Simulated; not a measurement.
H$_{4}$NF:
```cif
data_H8F2N2
_chemical_formula_sum 'H8 N2 F2'
_space_group_name_H-M_alt 'P63mc'
_space_group_IT_number 186
_space_group_name_Hall 'P 6c -2c'
_cell_length_a 4.42011
_cell_length_b 4.42011
_cell_length_c 7.13424
_cell_angle_alpha 90.000
_cell_angle_beta 90.000
_cell_angle_gamma 120.000
loop_
_atom_site_label
_atom_site_type_symbol
_atom_site_symmetry_multiplicity
_atom_site_Wyckoff_symbol
_atom_site_fract_x
_atom_site_fract_y
_atom_site_fract_z
_atom_site_occupancy
H1 H 6 c 0.07697 0.53848 0.42309 1
H2 H 2 b 0.33333 0.66667 0.22902 1
N1 N 2 b 0.33333 0.66667 0.37483 1
F1 F 2 b 0.66667 0.33333 0.49706 1
```

Relaxed at zero pressure with r²SCAN+D4 in a plane-wave PAW code.

Q: The volume is raised by 6 % and shape and atoms relax at that volume. What pressure results, and how do the axes share the change?

A: -1.6 GPa; a 1.9 %, b 1.9 %, c 2.1 %; the energy rises by 3 meV/atom.

Q: The gap sampled on the k-mesh is 6.59 eV before. And after?

A: 6.42 eV.

Q: Give the new structure.

A: 
Space group P6₃mc (No. 186); a = b = 4.5033 Å, c = 7.2854 Å, α = β = 90.00°, γ = 120.00°

```json
[
 {"atom": "H", "site": "6c", "symmetry": ".m.", "x": "0.0815", "y": "0.5407", "z": "0.4221"},
 {"atom": "H", "site": "2b", "symmetry": "3m.", "x": "0.3333", "y": "0.6667", "z": "0.2317"},
 {"atom": "N", "site": "2b", "symmetry": "3m.", "x": "0.3333", "y": "0.6667", "z": "0.3747"},
 {"atom": "F", "site": "2b", "symmetry": "3m.", "x": "0.6667", "y": "0.3333", "z": "0.4976"}
]
```

The phase is kept; no other phase was compared at this pressure.

Space group P6_3mc. The first step of the workflow began from a Materials Project structure, measured or hypothetical; the Crystallography Open Database files this formula in space group No. 186, but the cells were not matched. Whether it is the stable phase at ambient conditions was not checked. Symmetry was held in the r²SCAN+D4 relaxation; phonons on a q-mesh show no instability.

Potentials: the later of the program's two PAW sets.
